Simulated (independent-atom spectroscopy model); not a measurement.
Calculated thin-foil intensities (RBEB ionisation, xraylib yields and rates) for an ideal detector. Only a fixed set of main lines is modelled (Kα, Kβ; from Sc Lℓ, Lη, Lα, Lβ1-4,6,15, Lγ1-3; from Gd Mα and Mβ, which are rough), and Siegbahn partners within 80 eV are merged at their weighted mean. Lines under 0.5 % are left out. Conditions: 200 keV beam, spectrum up to 40 keV.

**Question.** Which composition gives this spectrum?

```
energy (keV)  relative intensity
       0.525               100.0
       3.188                 1.9
       3.437                0.65
       3.604                51.8
       3.844                22.7
       3.915                 8.7
       4.101                 6.5
       4.349                 2.9
       4.600                 1.8
       4.633                 1.8
       5.146                0.56
       5.228                46.5
       5.722                20.4
       5.723                 3.1
       5.829                 4.6
       6.090                 7.7
       6.604                 3.5
       6.894                 1.8
      26.111                 4.5
      26.359                 8.5
      29.710                 2.4
      36.847                 2.5
      37.361                 4.6
```

In this model the signal per atom, relative to the largest, is 0.482 for the peak at 0.525, 1.00 for the peak at 3.604, 0.897 for the peak at 5.228.

A. Nd₂Sb₃O₄
B. Nd₃SbO₇
C. NdSbO₄
D. Nd₂SbO₂

**Answer.** C. Assignments: 0.525 O Kα1,2, 3.188 Sb Lℓ, 3.437 Sb Lη, 3.604 Sb Lα1,2, 3.844 Sb Lβ1, 3.915 Sb Lβ3,4, 4.101 Sb Lβ2,15, 4.349 Sb Lγ1, 4.600 Sb Lγ2,3, 4.633 Nd Lℓ, 5.146 Nd Lη, 5.228 Nd Lα1,2, 5.722 Nd Lβ1, 5.723 Nd Lβ4, 5.829 Nd Lβ3, 6.090 Nd Lβ2,15, 6.604 Nd Lγ1, 6.894 Nd Lγ2,3, 26.111 Sb Kα2, 26.359 Sb Kα1, 29.710 Sb Kβ1,3, 36.847 Nd Kα2, 37.361 Nd Kα1. Intensity over signal per atom gives O 100.0/0.482 ≈ 210, Sb 51.8/1.00 ≈ 52, Nd 46.5/0.897 ≈ 52, in the ratio 4 : 1 : 1.
